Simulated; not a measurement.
NbN:
```
NbN
1.0
    2.96128     0.00000     0.00000
   -1.48064     2.56454     0.00000
    0.00000     0.00000     2.88241
Nb N
1 1
Direct
  0.66667   0.33333   0.50000
  0.33333   0.66667   0.00000
```

Relaxed with PBE. Special points in fractions of this cell's reciprocal vectors: Γ (0.000, 0.000, 0.000); M (0.500, 0.000, 0.000); K (0.333, 0.333, 0.000); A (0.000, 0.000, 0.500); L (0.500, 0.000, 0.500); H (0.333, 0.333, 0.500).

Question: List the band energies nearest the Fermi level at these points for plane-wave PAW PBE.

Answer: In eV from the Fermi level; about four levels below and three above (degenerate sets whole), none deeper than 8.9 eV; … stands for higher levels left out; points with the same levels are listed once.

| k | below | above |
|---|---|---|
| Γ | -4.17 -4.17 -3.75 -2.32 | 3.19 3.19 … |
| M | -7.13 -4.64 -3.14 -2.68 | 2.42 3.45 4.23 |
| K | -6.35 -5.00 -4.63 | 0.08 0.88 1.32 |
| A | -3.41 -3.41 -0.23 -0.23 | 2.31 … |
| L | -6.52 -5.49 -5.22 | 0.16 3.88 4.22 |
| H | -7.60 -5.86 -3.17 -0.22 | 3.70 4.24 5.83 |

Space group P-6m2. The first step of the workflow began from a Materials Project structure, measured or hypothetical; the Crystallography Open Database files this formula in space group No. 187, but the cells were not matched. It is not the phase usual at ambient conditions (space group No. 225). Symmetry was held in the PBE relaxation; of distortions, only those at the zone centre were tested. No spin polarisation was allowed. Scalar-relativistic: spin–orbit coupling is off unless named, which matters more the heavier the elements.

Potentials: the later of the program's two PAW sets.
